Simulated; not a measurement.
The relaxed structure here is a generated cell of WS2: the first start was made by placing the elements on the sites of a structure type, and the end was not matched to a known phase here, so it may be hypothetical. Known forms of WS2 include space group No. 194.

The end point of a relaxation of WS$_{2}$. Space group I4/mcm (No. 140). The numbers are results of PBEsol (plane waves to 420 eV, PAW, scalar-relativistic), not measurements.

```cif
data_S4W2
_chemical_formula_sum 'S4 W2'
_space_group_name_H-M_alt 'P 1'
_space_group_IT_number 1
_cell_length_a 4.90508
_cell_length_b 4.90508
_cell_length_c 4.90508
_cell_angle_alpha 109.183
_cell_angle_beta 109.183
_cell_angle_gamma 110.049
loop_
_space_group_symop_operation_xyz
  'x, y, z'
loop_
_atom_site_label
_atom_site_type_symbol
_atom_site_fract_x
_atom_site_fract_y
_atom_site_fract_z
_atom_site_occupancy
S1 S 0.17109 0.67109 0.84218 1
S2 S 0.32891 0.17109 0.50000 1
S3 S 0.67109 0.82891 0.50000 1
S4 S 0.82891 0.32891 0.15782 1
W1 W 0.75000 0.75000 0.00000 1
W2 W 0.25000 0.25000 0.00000 1
```

```json
{
  "volume_per_atom": "15.14 Å³",
  "density": "9.07 g/cm³",
  "band_gap": "zero (metallic)",
  "Density of states at the Fermi level": "about 0.81 states/eV/atom (0.05 eV Fermi–Dirac broadening, 12×12×12 k-mesh)",
  "shortest_distances": "S–W 2.53 Å; S–S 2.75 Å; W–W 2.81 Å",
  "k-mesh": "12×12×12"
}
```

Band energies at high-symmetry points (eV from the Fermi level; labels of this space group; no spin-orbit coupling), from −5 eV up to about 1 eV:

| point | energies |
|---|---|
| Γ | -4.11 -2.71 -1.25 -0.99 -0.54 -0.28 -0.28 0.31 0.31 |
| X | -4.47 -4.08 -3.15 -3.04 -2.96 -2.71 -1.10 -0.77 0.35 0.81 |
| M | -3.65 -2.76 -2.76 -2.43 -2.21 -0.81 -0.47 -0.47 0.13 |
| Z | -3.65 -2.76 -2.76 -2.43 -2.21 -0.82 -0.47 -0.47 0.13 |
| Z0 | -3.65 -2.76 -2.76 -2.43 -2.21 -0.82 -0.47 -0.47 0.13 |
| P | -4.18 -4.18 -2.36 -2.36 -0.57 -0.57 0.50 0.50 |
| N | -4.89 -4.89 -2.67 -2.67 -2.03 -2.03 -0.28 -0.28 0.82 0.82 1.01 1.01 |

The calculation was run without spin polarisation, so magnetic order was not tested.

The run could not lose the symmetry of its start: the end is stationary, and may be a saddle point rather than a minimum.
